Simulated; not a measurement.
Starting cell, hypothetical Bi2Te3 (space group P-3m1):

```yaml
crystal:
  lattice:
    - [8.70380, 0.00000, 0.00000]
    - [-2.17595, 3.76886, 0.00000]
    - [0.00000, 0.00000, 10.56989]
  atoms:
    - { symbol: Bi, position: [0.16667, 0.66667, 0.19177] }
    - { symbol: Bi, position: [0.66667, 0.66667, 0.19177] }
    - { symbol: Bi, position: [0.33333, 0.33333, 0.80823] }
    - { symbol: Bi, position: [0.83333, 0.33333, 0.80823] }
    - { symbol: Te, position: [0.00000, 0.00000, 0.00000] }
    - { symbol: Te, position: [0.50000, 0.00000, 0.00000] }
    - { symbol: Te, position: [0.16667, 0.66667, 0.64464] }
    - { symbol: Te, position: [0.66667, 0.66667, 0.64464] }
    - { symbol: Te, position: [0.33333, 0.33333, 0.35536] }
    - { symbol: Te, position: [0.83333, 0.33333, 0.35536] }
```

The atoms are displaced by Q × the pattern below (from a DFPT mode at M = (0.5, 0.0, 0.0), largest move 1; Q in Å), at fixed cell. (q is in reciprocal vectors of the primitive cell; the cell shown is doubled to hold the pattern.)

| atom | x | y | z |
|---|---|---|---|
| Bi1 | -0.005 | -0.003 | -1.000 |
| Bi2 | 0.005 | 0.003 | 1.000 |
| Bi3 | 0.005 | 0.003 | 1.000 |
| Bi4 | -0.005 | -0.003 | -1.000 |
| Te5 | -0.517 | -0.299 | -0.351 |
| Te6 | 0.517 | 0.299 | 0.351 |
| Te7 | 0.525 | 0.303 | 0.349 |
| Te8 | -0.525 | -0.303 | -0.349 |
| Te9 | -0.525 | -0.303 | -0.349 |
| Te10 | 0.525 | 0.303 | 0.349 |

Computed with PBEsol (plane waves to 420 eV, PAW, scalar-relativistic). k mesh 9×9×3 (Γ-centred), Fermi-Dirac smearing 0.05 eV. The energy includes the smearing's −TS. Bi2Te3 was placed on the given prototype; in this space group it isn't among the measured cells at hand, so it is a hypothetical phase, unless it forms under other conditions; the measured ambient cells at hand have space group No. 166. Bi2Te3 was relaxed with its symmetry unable to fall. Spin-orbit coupling is left out, though Bi and Te are heavy. ΔE is measured from the undisplaced structure.

```json
[
 {"Q (Å)": "-0.1000", "ΔE (meV/cell)": "21.4"},
 {"Q (Å)": "-0.0833", "ΔE (meV/cell)": "14.8"},
 {"Q (Å)": "-0.0667", "ΔE (meV/cell)": "9.5"},
 {"Q (Å)": "-0.0500", "ΔE (meV/cell)": "5.3"},
 {"Q (Å)": "-0.0333", "ΔE (meV/cell)": "withheld"},
 {"Q (Å)": "-0.0167", "ΔE (meV/cell)": "0.6"},
 {"Q (Å)": "0.0000", "ΔE (meV/cell)": "0.0"},
 {"Q (Å)": "0.0167", "ΔE (meV/cell)": "0.6"},
 {"Q (Å)": "0.0333", "ΔE (meV/cell)": "withheld"},
 {"Q (Å)": "0.0500", "ΔE (meV/cell)": "5.3"},
 {"Q (Å)": "0.0667", "ΔE (meV/cell)": "9.5"},
 {"Q (Å)": "0.0833", "ΔE (meV/cell)": "14.8"},
 {"Q (Å)": "0.1000", "ΔE (meV/cell)": "21.4"}
]
```

Q: Fit an even polynomial form (powers 2, 4) to the given rows and predict ΔE at Q = 0.0333.

A: Least squares on the 11 given rows: ΔE = (2123)·Q² + (1702)·Q⁴, in meV/cell with Q in Å; root-mean-square residual 0.01 meV/cell. At 0.0333 the fit gives 2.4 meV/cell; the calculation gives 2.4 meV/cell, the same to the digits shown. The quadratic term alone would give 2.4 meV/cell.

(A displaced cell: forces are minus the slopes of the energy, force constants its curvatures, and phonons follow from these.)
